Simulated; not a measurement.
**Is this InAs₂ stable against decomposition?**

All numbers below come from DFT PBE, scalar-relativistic, plane waves, PAW. Settings: cutoff 420 eV, Γ-centred meshes spaced at most about 0.3 Å⁻¹, and about 0.25 Å⁻¹ or finer for metals (2π included), Gaussian smearing. No spin polarisation.

Energies over the elements count from the elements' standard structures at the same level, with no fitted energy shifts.

Temperature and zero-point effects are left out. In InAs2 Fm-3m an odd number of electrons in the primitive cell allows no gap without spin; a larger cell or a magnetic state could open one. The reference form of As is held partly by dispersion forces, which this level lacks.

The competitors are the elements and 2 reference phases of this chemical system (from databases or known types: In3As, InAs), relaxed at the same level; other known phases may be missing.

The candidate was reached from: random cell.

```cif
data_structure
_symmetry_space_group_name_H-M 'P 1'
_symmetry_Int_Tables_number 1
_cell_length_a 4.7357
_cell_length_b 4.7357
_cell_length_c 4.7357
_cell_angle_alpha 60.000
_cell_angle_beta 60.000
_cell_angle_gamma 60.000
_cell_volume 75.10
loop_
_atom_site_label
_atom_site_type_symbol
_atom_site_fract_x
_atom_site_fract_y
_atom_site_fract_z
_atom_site_occupancy
In1 In 0.00000 0.00000 0.00000 1
As1 As 0.25000 0.25000 0.25000 1
As2 As 0.75000 0.75000 0.75000 1
```

Task: Where does it stand against these competitors?

Result: Not stable. Its formation energy is 0.335 eV/atom. The lowest competing mixture at this composition is this:

```
phase      space group             source  share of atoms  ΔE_f (eV/atom)
   As                -            element          0.3333         -0.0005
 InAs  F-43m (No. 216)  Materials Project          0.6667          -0.244
```

The lowest database cell of As (-0.0005) lies slightly below the reference, hence the non-zero entry.

The mixture lies at -0.163 eV/atom, and the candidate lies 0.50 eV/atom above it. The candidate matches no cell in the subsets of the Crystallography Open Database and the Materials Project at hand. The margin is far too high for a likely synthesis. It has the fluorite type.
